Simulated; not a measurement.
Screening note. An insulator between metal lines should have a low permittivity, for speed and power, yet be stiff enough to survive polishing and packaging.

The yardstick is α-quartz SiO2. Parallel walls 10 nm apart; fringing fields ignored.

Methods, by column: ε₀, ε∞: LDA, linear response, mean over directions (which differ by under 30 %); Young's modulus: r²SCAN, elastic tensor, Hill average; density: r²SCAN, relaxed cell; gap: r²SCAN.

Runs started from generated or typed cells of the structure named: NaCl. Spin–orbit coupling is left out unless named; in separate runs it moves the gap by KBr −0.16 eV (r²SCAN); it moves the gap of RbCl by under 0.05 eV.

The figures follow from the printed values by these rules: C/A = 8.854 ε₀/spacing in nm, in fF/μm²; delay and switching energy scale with C; ionic share = (ε₀ − ε∞)/ε₀.

| crystal | ε₀ (static) | ε∞ | Young's modulus (GPa) | density (g/cm³) | E_g (eV) | capacitance (fF/μm²) | RC delay (relative) | ionic share (%) |
|---|---|---|---|---|---|---|---|---|
| α-cristobalite SiO2 | 4.12 | 2.32 | 65.1 | 2.32 | 6.34 | 3.648 | 0.87 | 44 |
| α-quartz SiO2, reference | 4.75 | 2.54 | 95.7 | 2.64 | 6.60 | 4.206 | 1.00 | 47 |
| KBr (rock salt) | 4.84 | 2.76 | 22.0 | 2.74 | 5.07 | ___ | ___ | ___ |
| MgF2 (rutile) | 5.22 | 2.06 | 140 | 3.18 | 8.07 | ___ | ___ | ___ |
| NaCl (rock salt) | 5.47 | 2.67 | 42.5 | 2.20 | 5.97 | ___ | ___ | ___ |
| RbCl (rock salt) | 4.86 | 2.52 | 21.4 | 2.78 | 5.55 | 4.303 | 1.02 | 48 |
| KCl (rock salt) | 4.74 | 2.51 | 26.5 | 1.99 | 5.83 | 4.197 | 1.00 | 47 |

Q: Some entries are withheld; supply them.

A: 
- KBr: C/A = 8.854 × 4.84/10 = 4.285 fF/μm²; relative RC delay: 4.285/4.206 = 1.02; ionic share: 100 × (4.84 − 2.76)/4.84 = 43 %.
- NaCl: C/A = 8.854 × 5.47/10 = 4.843 fF/μm²; relative RC delay: 4.843/4.206 = 1.15; ionic share: 100 × (5.47 − 2.67)/5.47 = 51 %.
- MgF2: C/A = 8.854 × 5.22/10 = 4.622 fF/μm²; relative RC delay: 4.622/4.206 = 1.10; ionic share: 100 × (5.22 − 2.06)/5.22 = 61 %.

In order of relative RC delay, lowest first: α-cristobalite SiO2 (0.87 ± 0.10) ≈ α-quartz SiO2 (1.00 ± 0.12) ≈ KCl (1.00 ± 0.12) ≈ KBr (1.02 ± 0.12) ≈ RbCl (1.02 ± 0.12) ≈ MgF2 (1.10 ± 0.13) ≈ NaCl (1.15 ± 0.14). The ± follows from allowances picked for this note (ε₀ 12 %), carried to first order and added in quadrature, each row's own inputs moving alone; ≈ joins neighbours closer than their two ± added in quadrature. 0 of the 6 others clearly beat the reference on this figure.

Moisture uptake, copper diffusion and film growth decide in practice and are not computed. Semilocal gaps as a rule run well under measured ones, by shares that differ from crystal to crystal. Crystals of Pb, Bi, Tl or Hg, those whose gap spin–orbit coupling moves by over 0.3 eV, and those of Te, I or Sb with no such test at hand were not drawn. Where several phases of a formula are at hand, those over 0.1 eV/atom above the lowest were not drawn (by r²SCAN where it compared them, else by the largest value; a layered or molecular lowest phase counts only with a dispersion term); other phases could lie lower still. The rows are a sample of insulators with ε₀ under 5.5, picked without regard to agreement with measurement. Limits of the draw: gap over 3 eV, ε₀ under 5.5; for ε, a gap over 0.5 eV at its level, values under 300, no layered crystals; for moduli and speeds, an anisotropy index under 2.5, no layered crystals; no unfamiliar magnets, and cubic perovskites only if shown or known to be stable. As a rule kept out of such tables: 4f compounds, open-shell compounds run without a Hubbard term, cells found unstable in the tests at hand, cells close to a higher symmetry, and runs set to a pressure or over 12 % in volume from the crystal's fullest run.
